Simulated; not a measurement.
Relaxed candidate structures of PtS$_{2}$:

A. P-3m1 (No. 164), hP3, CdI2 type; a = b = 3.5837 Å, c = 4.6560 Å, α = β = 90.00°, γ = 120.00°; Pt 1a (0.000, 0.000, 0.000); S 2d (0.667, 0.333, 0.259)

B. P6₃/mmc (No. 194), hP6; a = b = 3.4224 Å, c = 10.3797 Å, α = β = 90.00°, γ = 120.00°; Pt 2c (0.333, 0.667, 0.250); S 4f (0.667, 0.333, 0.112)

Order them by energy per atom (lowest first) at the level PBE-D3(BJ) (plane waves to 420 eV, PAW, scalar-relativistic).

A (reference, the lowest among the structures calculated here), B (+0.56 eV/atom)

Each run could gain symmetry but not lose that of its start, so entries can be saddle points. From databases, or of a type measured for this composition: P-3m1, hP3, CdI2 type; the others are generated cells (placed on structure types, drawn at random, substituted or restacked) that were not matched to a known phase here. Energies are at zero temperature and pressure, without zero-point motion. No spin polarisation in the result. Spin-orbit coupling is missing; with elements this heavy it can move band edges by tenths of an eV or more.
